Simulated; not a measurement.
Consider the following.

ZnO:
```cif
data_OZn
_chemical_formula_sum 'Zn1 O1'
_space_group_name_H-M_alt 'P 1'
_space_group_IT_number 1
_cell_length_a 3.01582
_cell_length_b 3.01582
_cell_length_c 3.01582
_cell_angle_alpha 60.000
_cell_angle_beta 60.000
_cell_angle_gamma 60.000
loop_
_space_group_symop_operation_xyz
  'x, y, z'
loop_
_atom_site_label
_atom_site_type_symbol
_atom_site_fract_x
_atom_site_fract_y
_atom_site_fract_z
_atom_site_occupancy
Zn1 Zn 0.50000 0.50000 0.50000 1
O1 O 0.00000 0.00000 0.00000 1
```

This is the PBEsol-relaxed structure.

Problem. All from DFT-PBEsol with PAW potentials, unless another level is named. Estimate the highest zone-centre frequency (without LO–TO term).

Solution. 234 cm^-1.

Problem. Give the zero-point energy.

Solution. 48.1 meV/atom.

Problem. Predict the Hill bulk and shear moduli.

Solution. 188 and 69.5 GPa.

Space group Fm-3m (rock salt). This is a known high-pressure phase of the composition, computed here at zero pressure and temperature. Symmetry was held in the PBEsol relaxation; phonons on a q-mesh show no instability.

Potentials: the earlier of the program's two PAW sets. The files were generated under PBE; for other functionals the program regenerates the frozen cores, and for LDA and PBEsol the local potential too.
